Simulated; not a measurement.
Q: CdS (rock salt, Fm-3m) is relaxed with the unnamed program at the HSE06 level (PAW). What lattice parameters of the conventional cell result?

A: a = 5.454 Å.

Q: Is it a metal or does it have a gap at this level?

A: A gap of 1.23 eV, indirect.

This is a known high-pressure phase of the composition, computed here at zero pressure and temperature. Symmetry was held in the HSE06 relaxation; whether a distortion lowers the energy is not shown. The hybrid was solved on a coarse mesh, the path and, where they were found, the r²SCAN edge points; its band edges are the extreme levels among these. Spin–orbit coupling is left out wherever it is not named.

Potentials: the later of the program's two PAW sets.
